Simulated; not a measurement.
Notes on a calculation: PaS in the hBN structure

Level of theory: DFT, PBE+U (U_eff = 3 eV on Pa 5f), scalar-relativistic, collinear spin; plane waves to 420 eV with PAW datasets, 8×8×4 k-mesh, Gaussian smearing of 0.05 eV. The datasets are the program's generated set soft_2.

This is a trial structure: such lanthanide and actinide compounds mostly take the rock-salt structure.

Starting cell:

```
CELL_PARAMETERS angstrom
4.54117 0.00000 0.00000
-2.27058 3.93276 0.00000
0.00000 0.00000 12.08056
ATOMIC_POSITIONS crystal
Pa 0.33333 0.66667 0.25000
Pa 0.66667 0.33333 0.75000
S 0.33333 0.66667 0.75000
S 0.66667 0.33333 0.25000
```

Moments typed, the run going on from the state of an earlier one (μB, in the order of the atoms): 1.68, 1.68, 0.0, 0.0.

The runs in order:

```tsv
run	level	k-mesh	kind	V (Å³/atom)	P (GPa)	E − E(final) (meV/atom)	gap on the mesh (eV)	largest moment (μB)
1	PBE+U	6×6×2	shape and atoms relaxed, volume fixed	53.94	-1.3	–	metal	1.65
2	PBE+U	6×6×2	shape and atoms relaxed, volume fixed	53.47	-1.4	–	metal	1.65
3	PBE+U	6×6×2	shape and atoms relaxed, volume fixed	50.80	-1.5	–	metal	1.65
4	PBE+U	6×6×2	shape and atoms relaxed, volume fixed	48.26	-1.7	–	metal	1.66
5	PBE+U	6×6×2	shape and atoms relaxed, volume fixed	45.85	-2.6	–	metal	1.70
6	PBE+U	8×8×4	shape and atoms relaxed, volume fixed	45.85	-2.9	17.6	metal	1.65
7	PBE+U	8×8×4	shape and atoms relaxed, volume fixed	44.96	-3.4	0.0	metal	1.66
```

At this volume the pressure is -3.4 GPa, so the search was stopped short, and this level's equilibrium lies at a smaller volume.

The final structure (symmetry read at 0.01 Å). The structure is hexagonal, space group P6_3/mmc (No. 194). The conventional cell has a = 4.805 Å, b = 4.805 Å, c = 8.996 Å, α = 90.00°, β = 90.00°, γ = 120.00°. Pa (site symmetry -6m2) is surrounded by 3 S at 2.77 Å. S (site symmetry -6m2) is surrounded by 3 Pa at 2.77 Å. (Neighbours are counted to 15 % beyond the shortest distance.)

Of 3 converged starts of the open shells, 1 reached the lowest state found; the highest ended 310 meV/atom above it. Among 3 magnetic starts the lowest energy, to 0.5 meV/atom, came from: antiferromagnetic in the cell, signs +-. The next state (ferromagnetic) lies 3.7 meV/atom higher. At the final geometry the gap, band path included, is zero (metallic) and the site spin moments are Pa 1.66 μB. The runs in the table took roughly 18 core-minutes.

With a Hubbard U or exact exchange the result depends on the state in which the open shell ends, and a lower one can't be excluded. Scalar-relativistic only: spin–orbit splittings of the heavy atoms' levels are missing. Site moments are of spin, integrated over atomic spheres. A U this large suits insulating oxides and halides; in metallic or weakly ionic compounds it tends to overlocalise the f shell and to swell the cell, often by several per cent. Moments, order and f weight that it makes in a metal aren't predictions.
